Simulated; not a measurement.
Input:

TePb:
```
TePb
1.0
    0.00000     3.28433     3.28433
    3.28433     0.00000     3.28433
    3.28433     3.28433     0.00000
Pb Te
1 1
Direct
  0.00000   0.00000   0.00000
  0.50000   0.50000   0.50000
```

This is the PBE-relaxed structure.

All from the unnamed program at the PBE level (PAW), unless another level is named. Give the band gap.

0.83 eV (direct).

Predict the electron effective mass.

0.11, 0.11, 0.32 mₑ (principal values).

And the hole effective mass?

0.092, 0.092, 0.52 mₑ (principal values).

Next, the weight of the conduction-edge state by species (Voronoi cells)?

Pb 64 %, Te 36 %.

Next, the valence-band maximum?

at L.

And the weight of the valence-edge state by species (Voronoi cells)?

Te 69 %, Pb 31 %.

Space group Fm-3m (rock salt). The cell was relaxed with PBE under the symmetry of its start. The volume moved by -18 % from the start of the relaxation. Scalar-relativistic: spin–orbit coupling is off unless named, which matters more the heavier the elements.

Potentials: the later of the program's two PAW sets.
